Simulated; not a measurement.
Values for one crystal, relaxed and computed with PBEsol (plane waves, PAW); other levels are named.

* **Volume per atom**: 35.38 Å³
* **Electronic character**: metallic (no gap)
* **Mechanical stability**: unstable (C has a negative eigenvalue)
* **Gap with spin–orbit coupling**: none (metallic)
* **Highest zone-centre frequency**: 126 cm^-1
* **Density of states at the Fermi level**: 0.79 states/eV per atom (mean over ±0.08 eV)
* **Zone-centre stability**: no imaginary mode at Γ

**Question.** Pick the material that matches.
A. Ta, diamond
B. Pd, diamond
C. Zr, diamond
D. In, diamond

**Answer.** D, In, diamond

Space group Fd-3m (diamond). The start of the workflow was typed in or built on a structure type; neither database checked (COD, Materials Project) lists it. It is not the phase usual at ambient conditions (space group No. 139). The PBEsol relaxation kept the symmetry of its start. The volume moved by -16 % from the start of the relaxation. As this level gives no gap, phonon frequencies hold no LO–TO term and depend on the k-mesh and smearing (Fermi–Dirac, 0.1 eV here). Scalar-relativistic: spin–orbit coupling is off unless named, which matters more the heavier the elements.

Potentials: the earlier of the program's two PAW sets. The files were generated under PBE; for other functionals the program regenerates the frozen cores, and for LDA and PBEsol the local potential too.
